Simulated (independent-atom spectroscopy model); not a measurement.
## Electron backscattering and penetration of Y₂Co₃Ge₅

Material: Y₂Co₃Ge₅, density 7.236 g/cm³ (from a DFT-relaxed cell). Simulated by single-scattering Monte Carlo in a thick homogeneous target (6000 tracks per energy, so values carry statistical noise): Dirac partial-wave elastic cross sections of free atoms and continuous slowing down by the Joy-Luo formula, without straggling or secondary electrons. Tracks are followed down to 3 % of the beam energy or 100 eV, whichever is larger.

Beam tilt 70° from the normal.

| beam (keV) | backscatter coefficient | mean exit energy / beam energy | depth holding 99 % of tracks (nm) | median deposition depth (nm) | radius holding 90 % of exits (nm) |
| --- | --- | --- | --- | --- | --- |
| 5 | 0.59 | 0.80 | 120 | 28 | 75 |
| 7 | 0.60 | 0.81 | 200 | 48 | 120 |
| 25 | 0.60 | 0.83 | 1600 | 420 | 970 |

Run: 0.90 s of CPU time on 1 thread of Intel(R) Xeon(R) Processor @ 2.60GHz (shared host), peak memory 0.87 GiB.
